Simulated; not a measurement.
Unnamed-code input:

Unnamed-code input:
```yaml
crystal:
  lattice:
    - [4.9467534141, 0.0, 0.0]
    - [-2.4733767071, 4.2840141229, 0.0]
    - [0.0, 0.0, 5.4407119403]
  atoms:
    - { symbol: Si, position: [0.529811579, 0.529811579, 0.0] }
    - { symbol: Si, position: [0.470188421, 0.0, 0.3333333333] }
    - { symbol: Si, position: [0.0, 0.470188421, 0.6666666667] }
    - { symbol: O, position: [0.2673418129, 0.4124542171, 0.7851783421] }
    - { symbol: O, position: [0.5875457829, 0.8548875958, 0.1185116754] }
    - { symbol: O, position: [0.1451124042, 0.7326581871, 0.4518450087] }
    - { symbol: O, position: [0.4124542171, 0.2673418129, 0.2148216579] }
    - { symbol: O, position: [0.8548875958, 0.5875457829, 0.8814883246] }
    - { symbol: O, position: [0.7326581871, 0.1451124042, 0.5481549913] }
kpoints:
  mp_grid: { grid: [7, 7, 5] }
basis: { xc_grid: 2 }
hamiltonian:
  xc: pbesol
  pseudopotentials: { paw: { folder: ./paw }, kind: paw }
scf:
  occupations: { method: gaussian, width: 0.01 }
relax:
  f_tol: 0.002
  max_steps: 60
  cell: { stress_tol: 0.015 }
output: { eigenvalues: true }
```

Output (shortened):

```
Relaxation: its limit of steps is 60 (relax.max_steps)
Pseudopotentials: kind: paw
Pseudopotential: Si, paw, valence charge 4
Pseudopotential: O, paw, valence charge 6
Functional definition: PBEsol
Crystal: 9 atoms, lattice volume = 115.299 Å³
Basis set: ecut = 420 eV, 2221 PW (Γ), exchange–correlation on 72×72×80 points (8 copies of the dense FFT grid, shifted against one another)
Bands: 33, of which v1, the nominal top of the filled ones, is band 24 counted from 1 (23 counted from 0)
Symmetry: 6 space group operations
Space group: P3121 (ITA 152), of the structure as read, at distance tolerance 4.9e-5 Å
k-points: 32 of 245 (time reversal used)
PAW frozen core: Si, regenerated for the run's functional, and the local potential with it
PAW frozen core: O, regenerated for the run's functional, and the local potential with it
Initial density: superposition of atomic densities (chi_scale 0.1, normalization cell, long waves kept (reshape's long-wave potential 0.01 eV rms))
Initial wavefunctions: pseudopotential atomic-orbital guess
Eigensolver: davidson
Functional: x = pbesol(κ = 0.804, μ = 0.12345679012345678), c = pbesol(β = 0.046)
all-band conjugate gradients solve this SCF's bands
SCF 1 converged in 8 iterations: F = -5239.876924 eV  dr2 = 1.24e-8
relax step   1: F+E_penalty+E_count = -5239.87692417 eV  Δ(F+E_penalty+E_count) = +0.000e0 eV  max|allowed force component| = 3.909e-3 eV/Å  Δτ_max = 0.0000 Å  P = +0.038 GPa  Ω = 115.299 Å³  (8 SCF iters, dr2 threshold 1.00e-7 eV, accepted)
density extrapolation: transplant  |δρ|_rms = 6.380e-2 e/Å³  SAD shift = 1.968e-4 e/Å³
Crystal: 9 atoms, lattice volume = 115.315 Å³
Initial density: handed on by an earlier stage of this run
Initial wavefunctions: those handed on with the density
SCF 2 converged in 4 iterations: F = -5239.876889 eV  dr2 = 4.65e-10
relax step   2: F+E_penalty+E_count = -5239.87688876 eV  Δ(F+E_penalty+E_count) = +3.541e-5 eV  max|allowed force component| = 3.301e-3 eV/Å  Δτ_max = 0.0001 Å  P = +0.018 GPa  Ω = 115.315 Å³  energy of the carried Pulay correction = -3.904e-5 eV  (4 SCF …
density extrapolation: transplant  |δρ|_rms = 6.379e-2 e/Å³  SAD shift = 6.884e-4 e/Å³
Crystal: 9 atoms, lattice volume = 115.351 Å³
SCF 3 converged in 5 iterations: F = -5239.876807 eV  dr2 = 1.41e-10
relax step   3: F+E_penalty+E_count = -5239.87680695 eV  Δ(F+E_penalty+E_count) = +8.181e-5 eV  max|allowed force component| = 1.666e-3 eV/Å  Δτ_max = 0.0004 Å  P = -0.014 GPa  Ω = 115.351 Å³  energy of the carried Pulay correction = -1.255e-4 eV  (5 SCF …
Crystal: 9 atoms, lattice volume = 115.351 Å³
Initial wavefunctions: pseudopotential atomic-orbital guess (no wavefunctions were taken with the density)
SCF 4 converged in 4 iterations: F = -5239.876900 eV  dr2 = 6.74e-12
relax step   4: F+E_penalty+E_count = -5239.87689965 eV  Δ(F+E_penalty+E_count) = -9.270e-5 eV  max|allowed force component| = 1.671e-3 eV/Å  Δτ_max = 0.0000 Å  P = -0.012 GPa  Ω = 115.351 Å³  stress off target by 1.70e-2 GPa  SCF on the basis re-selected at …
density extrapolation: transplant  |δρ|_rms = 6.378e-2 e/Å³  SAD shift = 3.352e-3 e/Å³
Crystal: 9 atoms, lattice volume = 115.415 Å³
SCF 5 converged in 6 iterations: F = -5239.876752 eV  dr2 = 9.58e-11
relax step   5: F+E_penalty+E_count = -5239.87675234 eV  Δ(F+E_penalty+E_count) = +1.473e-4 eV  max|allowed force component| = 2.127e-3 eV/Å  Δτ_max = 0.0018 Å  P = -0.002 GPa  Ω = 115.415 Å³  energy of the carried Pulay correction = -1.575e-4 eV  (6 SCF …
density extrapolation: transplant  |δρ|_rms = 6.376e-2 e/Å³  SAD shift = 1.065e-3 e/Å³
Crystal: 9 atoms, lattice volume = 115.438 Å³
SCF 6 converged in 6 iterations: F = -5239.876698 eV  dr2 = 8.24e-12
relax step   6: F+E_penalty+E_count = -5239.87669842 eV  Δ(F+E_penalty+E_count) = +5.392e-5 eV  max|allowed force component| = 1.195e-4 eV/Å  Δτ_max = 0.0006 Å  P = +0.000 GPa  Ω = 115.438 Å³  energy of the carried Pulay correction = -2.137e-4 eV  (6 SCF …
Crystal: 9 atoms, lattice volume = 115.438 Å³
SCF 7 converged in 4 iterations: F = -5239.877038 eV  dr2 = 5.11e-12
relax step   7: F+E_penalty+E_count = -5239.87703786 eV  Δ(F+E_penalty+E_count) = -3.394e-4 eV  max|allowed force component| = 1.233e-4 eV/Å  Δτ_max = 0.0000 Å  P = +0.002 GPa  Ω = 115.438 Å³  stress off target by 2.59e-3 GPa  SCF on the basis re-selected at …
SCF converged after 4 iterations
Stability not checked: this state was not tested for a lower state beside it, because too few of the mixer's solves of this state at the end of the SCF gave a …
Free energy (F): -5239.877038 eV
Harris-Foulkes:  -5239.877038 eV  (|F-HF|=1.82e-12)
Internal energy: -5239.877038 eV  (E = F + TS)
E sigma→0 (E₀):  -5239.877038 eV
Fermi energy:    5.099828 eV
--- Per-component energies (eV) ---
  E_band       = -216.985926
  E_kinetic    = 1161.499885
  E_local      = -2938.391497  (includes V_loc(G=0)·N_el)
  E_nonlocal   = 382.532333
  E_hartree    = 1071.133488
  E_xc         = -594.896079
  E_vxc        = -691.568901  (∫ρ·V_xc dr)
  E_paw        = -2441.940282  (= ΣΔE_a)
  E_vpaw       = -273.329630  (= ΣTr[D̂ρ^β])
  E_aug_tail   = 0.005018  (compensation charges beyond the density's cutoff)
  E_ewald      = -1880.126314
  E_core_change = 0.306410  (= ΣΔE_core)
  E_smearing   =  0.000000  (= −TS)
  E_closure    = 0.000000  (closes the sum)
  Σ components = -5239.877038   (vs F -5239.877038, Δ=0.00e0)
--- Forces (eV/Å), atoms counted from 1 ---
  atom   1  Si     0.00003913     0.00006778     0.00000000
  atom   2  Si    -0.00007827     0.00000000     0.00000000
  atom   3  Si     0.00003913    -0.00006778     0.00000000
  atom   4  O     -0.00001011     0.00002507     0.00012326
  atom   5  O     -0.00001666    -0.00002129     0.00012326
  atom   6  O      0.00002677    -0.00000378     0.00012326
  atom   7  O      0.00002677     0.00000378    -0.00012326
  atom   8  O     -0.00001011    -0.00002507    -0.00012326
  atom   9  O     -0.00001666     0.00002129    -0.00012326
  max |Σ_I F_I| component: 2.95e-17 eV/Å
--- Stress (GPa, compression-positive) ---
        0.002587       0.000000       0.000000
        0.000000       0.002587       0.000000
        0.000000       0.000000       0.000958
  P = ⅓ Tr σ = 0.0020 GPa (0.020 kbar)
  The stress holds the Pulay correction. Without it, at fixed plane waves, as pw.x and ABINIT print it: P = -0.3870 GPa
  The stress includes an estimate of the error left by incomplete SCF convergence (largest component -0.0001 GPa).
--- Band table (eV; the first three rows and the last of 32) ---
  k-point 0: bands = ["-17.0058", "-15.4962", "-15.4962", "-14.8538", "-14.8348", "-14.8348", "-5.9606", "-5.9606", "-3.1338", "-3.1268", "-2.9312", "-2.9312", "-0.6523", "-0.6523", "-0.4367", "-0.1873", "0.7909", "0.7909", "0.8084", "1.2414", "1.2414", …
  k-point 1: bands = ["-16.9286", "-15.9369", "-15.1193", "-14.8534", "-14.8437", "-14.8246", "-6.6279", "-5.1377", "-3.2904", "-3.1823", "-3.1648", "-2.6185", "-0.7450", "-0.4556", "-0.3829", "-0.0570", "0.5950", "0.7146", "0.7807", "0.8717", "1.2157", …
  k-point 2: bands = ["-16.7052", "-16.3605", "-14.8971", "-14.8520", "-14.8492", "-14.8175", "-7.0043", "-4.3203", "-3.6707", "-3.3097", "-3.2898", "-2.3732", "-0.5987", "-0.3512", "-0.3370", "0.1549", "0.3529", "0.4242", "0.5587", "0.7472", "1.0606", …
  k-point 31: bands = ["-16.4353", "-15.9691", "-15.6308", "-14.9327", "-14.8965", "-14.8708", "-5.7752", "-5.0712", "-4.2581", "-2.9684", "-2.7173", "-2.6681", "-0.9817", "-0.6732", "-0.4061", "0.1851", "0.3445", "0.4355", "1.1075", "1.1956", "1.3683", …
  band table: 33 of 33 bands, residual norms ≤ 1.0e-3 eV
--- Relaxed structure (5 steps of the walk, 5 accepted, 2 SCFs on fresh bases) ---
  F+E_penalty+E_count = -5239.87703786 eV   max|allowed force component| = 1.233e-4 eV/Å   (the final SCF, on the basis selected at the relaxed cell)
to start a new deck from the relaxed geometry:
  cell:  # Å, volume = 115.4381 Å³
    - [4.9491978443675455, 2.8881834207415222e-11, 0.0]
    - [-2.4745989222087847, 4.286131061563036, -1.2970610604395336e-19]
    - [0.0, -1.2354538400832681e-19, 5.441878266209867]
  atoms:
    - { symbol: Si, position: [0.5296430626348005, 0.5296430626348007, 0.0] }
    - { symbol: Si, position: [0.4703569373651994, 0.0, 0.33333333333333337] }
    - { symbol: Si, position: [2.7755575615628784e-17, 0.47035693736519946, 0.6666666666666667] }
    - { symbol: O, position: [0.2669438464343893, 0.4125112588756356, 0.7855042537716496] }
    - { symbol: O, position: [0.5874887411243646, 0.8544325875587537, 0.118837587104983] }
    - { symbol: O, position: [0.14556741244124635, 0.7330561535656107, 0.45217092043831647] }
    - { symbol: O, position: [0.4125112588756356, 0.2669438464343892, 0.21449574622835033] }
    - { symbol: O, position: [0.8544325875587535, 0.5874887411243643, 0.8811624128950173] }
    - { symbol: O, position: [0.7330561535656108, 0.14556741244124635, 0.5478290795616836] }
```

Cost: roughly 40 core-seconds on shared cores.

Space group P3_121. The PBEsol relaxation kept the symmetry of its start.

Potentials: the earlier of the program's two PAW sets. The files were generated under PBE; for other functionals the program regenerates the frozen cores, and for LDA and PBEsol the local potential too.

The unnamed code is a plane-wave DFT program.
